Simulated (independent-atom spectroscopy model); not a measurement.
**X-ray reflectivity of MgF₂ / Si**

Simulated: specular X-ray reflectivity by Parratt recursion with Névot-Croce roughness and Henke factors; no beam divergence or background; θ is the grazing angle of incidence, not 2θ. Photon energy 10000 eV; layers from the top.

```
layer  density (g/cm³)  thickness (nm)  roughness of its top (nm)
 MgF₂                3             1.6                       0.16
   Si             2.33       substrate                       0.53
```

```
θ (°)  log₁₀ R
  0.1    -0.01
 0.15    -0.02
  0.2    -0.81
 0.25    -1.45
  0.3    -1.85
 0.35    -2.14
  0.4    -2.38
 0.45    -2.59
  0.5    -2.76
 0.55    -2.92
  0.6    -3.06
 0.65    -3.19
  0.7    -3.31
 0.75    -3.42
  0.8    -3.53
 0.85    -3.63
  0.9    -3.73
 0.95    -3.83
    1    -3.92
 1.05    -4.01
  1.1    -4.10
 1.15    -4.19
  1.2    -4.27
 1.25    -4.36
  1.3    -4.44
 1.35    -4.52
  1.4    -4.60
 1.45    -4.67
  1.5    -4.75
 1.55    -4.82
  1.6    -4.89
 1.65    -4.96
  1.7    -5.03
 1.75    -5.09
  1.8    -5.15
 1.85    -5.21
  1.9    -5.27
 1.95    -5.32
    2    -5.37
 2.05    -5.42
  2.1    -5.47
 2.15    -5.52
  2.2    -5.57
 2.25    -5.61
  2.3    -5.65
 2.35    -5.70
  2.4    -5.74
 2.45    -5.78
  2.5    -5.82
 2.55    -5.86
  2.6    -5.90
 2.65    -5.94
  2.7    -5.98
 2.75    -6.02
  2.8    -6.06
 2.85    -6.10
  2.9    -6.14
 2.95    -6.18
    3    -6.22
 3.05    -6.26
```

The reflectivity stays below one half from 0.2° on. Away from its ends the grid shows no minima deeper than 0.02 in log₁₀ R, and log₁₀ R is -6.3 at 3.05°.
